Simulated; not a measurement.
An input:

Input:
```yaml
crystal:
  lattice:
    - [4.0361003492, 0.0, 0.0]
    - [0.0, 4.0361003492, 0.0]
    - [0.0, 0.0, 4.0361003492]
  atoms:
    - { symbol: Co, position: [0.0757175733, 0.0757175733, 0.0757175733] }
    - { symbol: Co, position: [0.5757175733, 0.4242824267, 0.9242824267] }
    - { symbol: Co, position: [0.9242824267, 0.5757175733, 0.4242824267] }
    - { symbol: Co, position: [0.4242824267, 0.9242824267, 0.5757175733] }
    - { symbol: C, position: [0.8109647705, 0.8109647705, 0.8109647705] }
    - { symbol: C, position: [0.3109647705, 0.6890352295, 0.1890352295] }
    - { symbol: C, position: [0.1890352295, 0.3109647705, 0.6890352295] }
    - { symbol: C, position: [0.6890352295, 0.1890352295, 0.3109647705] }
kpoints:
  mp_grid: { grid: [10, 10, 10] }
basis: { xc_grid: 2 }
hamiltonian:
  xc: pbesol
  pseudopotentials: { paw: { folder: ./paw }, kind: paw }
scf:
  occupations: { method: gaussian, width: 0.05 }
relax:
  f_tol: 0.002
  max_steps: 60
  cell: { stress_tol: 0.03 }
output: { eigenvalues: true }
```

Q: How many symmetry operations and irreducible k-points will the run report?

A: 12 operations, 76 of 1000 k-points.

Q: With a cutoff of 420 eV, how many plane waves at Γ?

A: 1309.

It took about 2.8 core-minutes (a rough figure) on shared server cores.

Space group P2_13. The start of the workflow was typed in or built on a structure type; neither database checked (COD, Materials Project) lists it. Its standing as an ambient phase is unchecked. The PBEsol relaxation kept the symmetry of its start; whether a distortion lowers the energy is not shown. The run is not spin-polarised. Its formation energy is positive at this level, so the cell may be metastable or incomplete.

Potentials: the earlier of the program's two PAW sets. The files were generated under PBE; for other functionals the program regenerates the frozen cores, and for LDA and PBEsol the local potential too.

The program is a plane-wave DFT code.
